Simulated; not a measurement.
Pr:
```cif
data_Pr
_chemical_formula_sum 'Pr1'
_space_group_name_H-M_alt 'P 1'
_space_group_IT_number 1
_cell_length_a 3.06579
_cell_length_b 3.06579
_cell_length_c 3.06579
_cell_angle_alpha 109.471
_cell_angle_beta 109.471
_cell_angle_gamma 109.471
loop_
_space_group_symop_operation_xyz
  'x, y, z'
loop_
_atom_site_label
_atom_site_type_symbol
_atom_site_fract_x
_atom_site_fract_y
_atom_site_fract_z
_atom_site_occupancy
Pr1 Pr 0.00000 0.00000 0.00000 1
```
Starting moments (μB, in the order of the atoms Pr): 2.4.

Relaxed with LDA.

Q: Which orbitals make up the states near the Fermi level at the LDA level (PAW)?

A: Within 0.5 eV of the Fermi level: Pr 4f 82 %, Pr 5d 16 %. Projections are on Löwdin-orthogonalised atomic valence shells; empty p or d shells of many metals are not among them.

Q: Tabulate the density of states.

A: States/eV per cell of 1 atom, in 0.25 eV bins, energy from the Fermi level.

```
E (eV)  total  Pr 4f  Pr 5d  Pr 5p
------  -----  -----  -----  -----
-3.80    0.00   0.00   0.00   0.00
-3.55    0.03   0.00   0.03   0.00
-3.30    0.06   0.00   0.06   0.00
-3.05    0.11   0.01   0.10   0.00
-2.80    0.19   0.01   0.17   0.00
-2.55    0.35   0.03   0.29   0.01
-2.30    0.50   0.05   0.40   0.01
-2.05    0.83   0.11   0.63   0.02
-1.80    1.04   0.17   0.75   0.03
-1.55    1.40   0.27   0.96   0.04
-1.30    1.25   0.26   0.82   0.04
-1.05    1.26   0.34   0.78   0.04
-0.80    2.91   1.15   1.57   0.07
-0.55    2.20   1.27   0.78   0.05
-0.30    3.78   2.93   0.72   0.05
-0.05    5.76   4.51   1.10   0.08
0.20     5.10   4.04   0.92   0.09
0.45     8.42   7.68   0.58   0.07
0.70     7.11   6.17   0.76   0.08
0.95     4.49   3.64   0.72   0.07
1.20     4.60   3.85   0.65   0.06
1.45     4.74   4.01   0.63   0.06
1.70     7.80   7.10   0.58   0.05
1.95     5.28   4.53   0.64   0.05
2.20     2.11   1.32   0.70   0.04
2.45     1.59   0.67   0.80   0.05
2.70     1.20   0.35   0.72   0.05
2.95     0.90   0.19   0.60   0.05
3.20     1.03   0.21   0.68   0.05
```

Space group Im-3m (bcc (W type)). The workflow started from an entry of the Crystallography Open Database (COD), which files this formula under 3 space groups. It is not the phase usual at ambient conditions (space group No. 194). The LDA relaxation kept the symmetry of its start; its stability against distortions is not shown here. The final state is ferromagnetic, chosen from 3 collinear starts compared on coarse meshes (ties went to the first, and starts can fall back to one state), not a proven ground state. The volume moved by -20 % from the start of the relaxation. LDA without a Hubbard U treats the 4f electrons as itinerant: they join in the bonding, which makes the cell too small, and their bands lie at the Fermi level. In real Pr at ambient pressure the 4f electrons are localised, and the occupied 4f states lie well below the Fermi level. Caveat: open 4f shells can settle in a state that is not the lowest. The program gave a warning on the electronic state, which may not be the lowest. No Hubbard U is applied. Spin–orbit coupling is left out wherever it is not named.

Potentials: the later of the program's two PAW sets.
